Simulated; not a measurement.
Co:
```
CELL_PARAMETERS angstrom
      2.41876     0.00000     0.00000
     -1.20938     2.09471     0.00000
      0.00000     0.00000    30.00000
ATOMIC_POSITIONS crystal
  Co 0.33333 0.66667 0.46804
  Co 0.66667 0.33333 0.53196
```
The run is spin-polarised; directions of the spins, atom by atom: ↑ ↑.
The layer is periodic in x and y and isolated along z.

Relaxed with r²SCAN+D4.

Problem. All from r²SCAN+D4 (plane waves, PAW), unless another level is named. Give the electronic character.

Solution. metallic.

Problem. Give the work function.

Solution. 5.17 eV.

Space group P-3m1 (buckled honeycomb). The layer was typed in or built on a layer type; whether it exists free-standing was not checked. The r²SCAN+D4 relaxation kept the symmetry of its start; whether a distortion lowers the energy is not shown. The final state is ferromagnetic, chosen from 4 collinear starts compared on coarse meshes (ties went to the first, and starts can fall back to one state), not a proven ground state. Other orbital occupations within this spin state were not tried. The pairwise dispersion correction was not fitted to metals.

Potentials: the later of the program's two PAW sets.
